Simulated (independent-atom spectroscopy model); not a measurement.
Calculated for a thin film: kinematic factor at the mean atomic weight, Rutherford cross section in the laboratory frame with L'Ecuyer screening, area = atoms × cross section. Energy loss, isotope splitting and nuclear resonances are left out, resolution is ideal, and atoms about as light as the ion give no peak. Conditions: 2.3 MeV ⁴He ions, scattering angle 170°.

Question: Every element of the compound shows at least one peak. Which elements are present, and in what ratio?

```
energy (keV)  relative intensity
         834                27.1
        1649                76.4
        1791               100.0
        1923                60.4
```

In this model the signal per atom, relative to the largest, is 0.0374 for the peak at 834, 0.316 for the peak at 1649, 0.552 for the peak at 1791, 1.00 for the peak at 1923.

Answer: YTi₄Cu₃O₁₂. Assignments: 834 O, 1649 Ti, 1791 Cu, 1923 Y. Intensity over signal per atom gives O 27.1/0.0374 ≈ 720, Ti 76.4/0.316 ≈ 240, Cu 100.0/0.552 ≈ 180, Y 60.4/1.00 ≈ 60, in the ratio 12 : 4 : 3 : 1.
